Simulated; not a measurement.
The relaxed structure here is a generated cell of Zr: the first start was made by placing the elements on the sites of a structure type, and the end was not matched to a known phase here, so it may be hypothetical. Known forms of Zr include space group No. 194.

The end point of a relaxation of Zr. Computed with PBE (plane waves to 420 eV, PAW, scalar-relativistic).

```xyz
8
Lattice="-3.5900 3.5900 3.5900 3.5900 -3.5900 3.5900 3.5900 3.5900 -3.5900" Properties=species:S:1:pos:R:3 pbc="T T T"
Zr     1.6566     1.6566     1.6566
Zr    -1.6566     1.9334     1.6566
Zr     1.9334     1.6566    -1.6566
Zr     1.6566    -1.6566     1.9334
Zr     3.4516     3.4516     3.4516
Zr     0.1384     3.7284    -0.1384
Zr     3.7284    -0.1384     0.1384
Zr    -0.1384     0.1384     3.7284
```

**Question.** Find the space group and the Wyckoff positions (tolerance 0.01 Å).

**Answer.** Space group I-43d (No. 220); a = b = c = 7.180 Å, α = β = γ = 90.00°

```csv
atom,site,symmetry,x,y,z
Zr,16c,.3.,0.2307,0.2307,0.2307
```

This is the AFLOW prototype A_cI16_220_c (as in Li).

**Question.** Give the shortest distances between elements (the closest pairs, up to four, under 3.6 Å).

**Answer.** Zr–Zr 3.11 Å.

```yaml
volume_per_atom: 23.13 Å³
band_gap: zero (metallic)
Density of states at the Fermi level: about 1.4 states/eV/atom (0.05 eV Fermi–Dirac broadening, 9×9×9 k-mesh)
```

No spin polarisation in the result.

The run could not lose the symmetry of its start: the end is stationary, and may be a saddle point rather than a minimum.
